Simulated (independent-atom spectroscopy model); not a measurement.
# X-ray reflectivity of Ga₂O₃ / TaN / InP / Be / Si

Model calculation of the specular X-ray reflectivity by Parratt recursion with Névot-Croce roughness and Henke factors; no beam divergence or background; θ is the grazing angle of incidence, not 2θ. Photon energy 8047.8 eV; layers from the top.

```tsv
layer	density (g/cm³)	thickness (nm)	roughness of its top (nm)
Ga₂O₃	5.33	13.1	0.58
TaN	12.46	2.05	0.38
InP	4.67	7.25	0.22
Be	1.67	14.9	0.44
Si	2.33	substrate	0.89
```

(θ (°), log₁₀ R): (0.080, 0.00), (0.110, -0.01), (0.140, -0.01), (0.170, -0.01), (0.200, -0.02), (0.230, -0.02), (0.260, -0.03), (0.290, -0.05), (0.320, -0.11), (0.350, -0.31), (0.380, -0.98), (0.410, -1.79), (0.440, -1.20), (0.470, -1.20), (0.500, -1.30), (0.530, -1.30), (0.560, -1.38), (0.590, -1.63), (0.620, -2.04), (0.650, -2.32), (0.680, -2.07), (0.710, -1.77), (0.740, -1.63), (0.770, -1.65), (0.800, -1.78), (0.830, -2.02), (0.860, -2.33), (0.890, -2.68), (0.920, -2.92), (0.950, -2.86), (0.980, -2.72), (1.010, -2.63), (1.040, -2.54), (1.070, -2.47), (1.100, -2.46), (1.130, -2.55), (1.160, -2.73), (1.190, -2.93), (1.220, -3.06), (1.250, -3.02)

The reflectivity stays below one half from 0.35° on. Away from its ends the grid shows 4 minima deeper than 0.02 in log₁₀ R, and log₁₀ R is -3.0 at 1.25°. Above the critical angle this step would barely resolve the fastest fringes.
